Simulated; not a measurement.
Input file for the unnamed code:

Unnamed-code input:
```yaml
crystal:
  lattice:
    - [-2.7831891508, 2.7831891508, 5.5283576524]
    - [2.7831891508, -2.7831891508, 5.5283576524]
    - [2.7831891508, 2.7831891508, -5.5283576524]
  atoms:
    - { symbol: Cu, position: [0.25, 0.75, 0.5] }
    - { symbol: Cu, position: [0.75, 0.25, 0.5] }
    - { symbol: Cu, position: [0.5, 0.5, 0.0] }
    - { symbol: As, position: [0.0, 0.0, 0.0] }
    - { symbol: Se, position: [0.8748069038, 0.3831562696, 0.0] }
    - { symbol: Se, position: [0.6168437304, 0.6168437304, 0.4916506343] }
    - { symbol: Se, position: [0.3831562696, 0.8748069038, 0.0] }
    - { symbol: Se, position: [0.1251930962, 0.1251930962, 0.5083493657] }
kpoints:
  mp_grid: { grid: [10, 10, 10] }
hamiltonian:
  xc: r2scan
  pseudopotentials: { kind: paw }
scf:
  occupations: { method: gaussian, width: 0.05 }
relax:
  f_tol: 0.01
  max_steps: 60
  cell: { stress_tol: 0.008 }
output: { eigenvalues: true }
```

Output (shortened):

```
Relaxation: its limit of steps is 60 (relax.max_steps)
Pseudopotentials: kind: paw
Pseudopotential: Cu, paw, valence charge 19
Pseudopotential: As, paw, valence charge 15
Pseudopotential: Se, paw, valence charge 16
Functional definition: r2SCAN
Crystal: 8 atoms, lattice volume = 171.294 Å³
Basis set: ecut = 500 eV, 4333 PW (Γ), exchange–correlation on 200×200×200 points (64 copies of the dense FFT grid, shifted against one another)
Bands: 82, of which v1, the nominal top of the filled ones, is band 68 counted from 1 (67 counted from 0)
Symmetry: 8 space group operations
Space group: I-42m (ITA 121), of the structure as read, at distance tolerance 5.6e-5 Å
k-points: 102 of 1000 (time reversal used)
PAW frozen core: Cu, regenerated for the run's functional
PAW frozen core: As, regenerated for the run's functional
PAW frozen core: Se, regenerated for the run's functional
Initial wavefunctions: pseudopotential atomic-orbital guess
Eigensolver: davidson
Functional: x = r2scan, c = r2scan; τ floored in thin density (d = 2e-4 eV/Å³)
all-band conjugate gradients solve this SCF's bands
SCF 1 converged in 8 iterations: F = -46672.351529 eV  dr2 = 5.78e-8
relax step   1: F+E_penalty+E_count = -46672.35152919 eV  Δ(F+E_penalty+E_count) = +0.000e0 eV  max|allowed force component| = 8.558e-3 eV/Å  Δτ_max = 0.0000 Å  P = -0.041 GPa  Ω = 171.294 Å³  (8 SCF iters, dr2 threshold 1.00e-7 eV, accepted)
density extrapolation: transplant  |δρ|_rms = 3.006e-2 e/Å³  SAD shift = 5.804e-3 e/Å³
Crystal: 8 atoms, lattice volume = 171.214 Å³
Initial density: handed on by an earlier stage of this run
Initial wavefunctions: those handed on with the density
SCF 2 converged in 6 iterations: F = -46672.351600 eV  dr2 = 3.52e-9
relax step   2: F+E_penalty+E_count = -46672.35159990 eV  Δ(F+E_penalty+E_count) = -7.071e-5 eV  max|allowed force component| = 3.762e-3 eV/Å  Δτ_max = 0.0011 Å  P = -0.007 GPa  Ω = 171.214 Å³  energy of the carried Pulay correction = +1.659e-5 eV  (6 SCF …
density extrapolation: transplant  |δρ|_rms = 3.008e-2 e/Å³  SAD shift = 4.095e-3 e/Å³
Crystal: 8 atoms, lattice volume = 171.194 Å³
SCF 3 converged in 6 iterations: F = -46672.351613 eV  dr2 = 1.37e-10
relax step   3: F+E_penalty+E_count = -46672.35161344 eV  Δ(F+E_penalty+E_count) = -1.354e-5 eV  max|allowed force component| = 3.001e-4 eV/Å  Δτ_max = 0.0008 Å  P = +0.002 GPa  Ω = 171.194 Å³  energy of the carried Pulay correction = +2.071e-5 eV  (6 SCF …
Crystal: 8 atoms, lattice volume = 171.194 Å³
Initial wavefunctions: pseudopotential atomic-orbital guess (no wavefunctions were taken with the density)
SCF 4 converged in 7 iterations: F = -46672.351591 eV  dr2 = 1.25e-13
relax step   4: F+E_penalty+E_count = -46672.35159100 eV  Δ(F+E_penalty+E_count) = +2.243e-5 eV  max|allowed force component| = 3.006e-4 eV/Å  Δτ_max = 0.0000 Å  P = +0.002 GPa  Ω = 171.194 Å³  stress off target by 2.91e-3 GPa  SCF on the basis re-selected at …
SCF converged after 7 iterations
Stability not checked: this state was not tested for a lower state beside it, because too few of the mixer's solves of this state at the end of the SCF gave a …
Free energy (F): -46672.351591 eV
Harris-Foulkes:  -46672.351591 eV  (|F-HF|=0.00e0)
Internal energy: -46672.349779 eV  (E = F + TS)
E sigma→0 (E₀):  -46672.350685 eV
Entropy (-TS):   -0.001812 eV (-0.226 meV/atom)
Fermi energy:    9.120079 eV
--- Per-component energies (eV) ---
  E_band       = -3387.595583
  E_kinetic    = 1473.314658
  E_local      = -27832.558275  (includes V_loc(G=0)·N_el)
  E_nonlocal   = -1841.196279
  E_hartree    = 13048.243482
  E_xc         = -713.911710
  E_vxc        = -874.630968  (∫ρ·V_xc dr)
  E_paw        = -14601.255484  (= ΣΔE_a)
  E_vpaw       = -460.648972  (= ΣTr[D̂ρ^β])
  E_aug_tail   = -0.000391  (compensation charges beyond the density's cutoff)
  E_vtau       = 51.637663  (kinetic-family band-sum trace: ∫τ·v_τ [+ j·A + Jᵃ·Aᵃ] dr)
  E_ewald      = -16195.565968
  E_core_change = -9.419813  (= ΣΔE_core)
  E_smearing   = -0.001812  (= −TS)
  E_closure    = 0.000000  (closes the sum)
  Σ components = -46672.351591   (vs F -46672.351591, Δ=0.00e0)
--- Forces (eV/Å), atoms counted from 1 ---
  atom   1  Cu     0.00000000     0.00000000     0.00000000
  atom   2  Cu     0.00000000     0.00000000     0.00000000
  atom   3  Cu     0.00000000     0.00000000     0.00000000
  atom   4  As     0.00000000     0.00000000     0.00000000
  atom   5  Se    -0.00030064     0.00030064    -0.00000756
  atom   6  Se     0.00030064     0.00030064     0.00000756
  atom   7  Se     0.00030064    -0.00030064    -0.00000756
  atom   8  Se    -0.00030064    -0.00030064     0.00000756
  max |Σ_I F_I| component: 2.52e-17 eV/Å
--- Stress (GPa, compression-positive) ---
        0.002914       0.000000       0.000000
        0.000000       0.002914       0.000000
        0.000000       0.000000       0.001250
  P = ⅓ Tr σ = 0.0024 GPa (0.024 kbar)
  The stress holds the Pulay correction. Without it, at fixed plane waves, as pw.x and ABINIT print it: P = -0.0308 GPa
  The stress includes an estimate of the error left by incomplete SCF convergence (largest component 0.0000 GPa).
--- Band table (eV; the first three rows and the last of 102) ---
  k-point 0: bands = ["-106.8682", "-106.8682", "-106.8499", "-62.7757", "-62.7386", "-62.7386", "-62.7384", "-62.7384", "-62.6563", "-62.6563", "-62.6534", "-62.6534", "-40.0402", "-40.0401", "-40.0398", "-40.0398", "-39.9867", "-39.9867", "-39.9863", …
  k-point 1: bands = ["-106.8682", "-106.8682", "-106.8499", "-62.7757", "-62.7386", "-62.7386", "-62.7385", "-62.7384", "-62.6563", "-62.6563", "-62.6534", "-62.6534", "-40.0402", "-40.0401", "-40.0399", "-40.0399", "-39.9867", "-39.9866", "-39.9863", …
  k-point 2: bands = ["-106.8682", "-106.8682", "-106.8499", "-62.7757", "-62.7386", "-62.7385", "-62.7385", "-62.7384", "-62.6563", "-62.6563", "-62.6534", "-62.6534", "-40.0402", "-40.0401", "-40.0399", "-40.0399", "-39.9867", "-39.9866", "-39.9864", …
  k-point 101: bands = ["-106.8682", "-106.8682", "-106.8499", "-62.7757", "-62.7386", "-62.7386", "-62.7384", "-62.7384", "-62.6563", "-62.6563", "-62.6534", "-62.6534", "-40.0404", "-40.0399", "-40.0398", "-40.0398", "-39.9868", "-39.9866", "-39.9863", …
  band table: 82 of 82 bands, residual norms ≤ 1.0e-3 eV
--- Relaxed structure (3 steps of the walk, 3 accepted, 1 SCFs on fresh bases) ---
  F+E_penalty+E_count = -46672.35159100 eV   max|allowed force component| = 3.006e-4 eV/Å   (the final SCF, on the basis selected at the relaxed cell)
to start a new deck from the relaxed geometry:
  cell:  # Å, volume = 171.1937 Å³
    - [-2.7820982045146416, 2.7820982045146416, 5.529461242800107]
    - [2.7820982045146416, -2.7820982045146416, 5.529461242800107]
    - [2.7820982045146416, 2.7820982045146416, -5.529461242800107]
  atoms:
    - { symbol: Cu, position: [0.25, 0.75, 0.5] }
    - { symbol: Cu, position: [0.75, 0.25, 0.5] }
    - { symbol: Cu, position: [0.5, 0.5, 0.0] }
    - { symbol: As, position: [0.0, 0.0, 0.0] }
    - { symbol: Se, position: [0.8749697685489809, 0.3828855533438712, 0.0] }
    - { symbol: Se, position: [0.6171144466561288, 0.6171144466561288, 0.49208421520510975] }
    - { symbol: Se, position: [0.3828855533438712, 0.8749697685489809, 0.0] }
    - { symbol: Se, position: [0.12503023145101902, 0.12503023145101902, 0.5079157847948902] }
```

Cost: roughly 17 core-minutes on shared cores.

The workflow started from a Materials Project entry (that database holds measured and hypothetical structures alike); the Crystallography Open Database copy checked does not list it. Whether it is the stable phase at ambient conditions was not checked. Symmetry was held in the r²SCAN relaxation; whether a distortion lowers the energy is not shown. The run is not spin-polarised. Spin–orbit coupling is left out wherever it is not named.

Potentials: the later of the program's two PAW sets.

The unnamed code is a plane-wave DFT program.
